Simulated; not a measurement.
Zr₂H₂NO₂:
```xyz
7
Lattice="3.2799 0.0000 0.0000 -1.6399 2.8405 0.0000 0.0000 0.0000 40.0000" Properties=species:S:1:pos:R:3 pbc="T T F"
H      0.0000     1.8936    16.5226
O      0.0000     1.8936    17.4885
Zr     1.6399     0.9468    18.8163
N      0.0000     0.0000    20.0000
Zr     0.0000     1.8936    21.1837
O      1.6399     0.9468    22.5115
H      1.6399     0.9468    23.4774
```
Free-standing layer in the xy plane with vacuum along z and no interaction between images.

Relaxed with r²SCAN+D4.

Problem. All from DFT-r²SCAN+D4 with PAW potentials, unless another level is named. Give the electronic character.

Solution. metallic.

Problem. Predict the work function.

Solution. 2.40 eV.

Problem. What about the gap with spin–orbit coupling?

Solution. none.

Space group P-3m1 (M2XT2 MXene (fcc sites)-type). The layer was typed in or built on a layer type; whether it exists free-standing was not checked. The r²SCAN+D4 relaxation kept the symmetry of its start; whether a distortion lowers the energy is not shown. The workflow began spin-polarised and lost its moments. Spin–orbit coupling is left out wherever it is not named.

Potentials: the later of the program's two PAW sets.
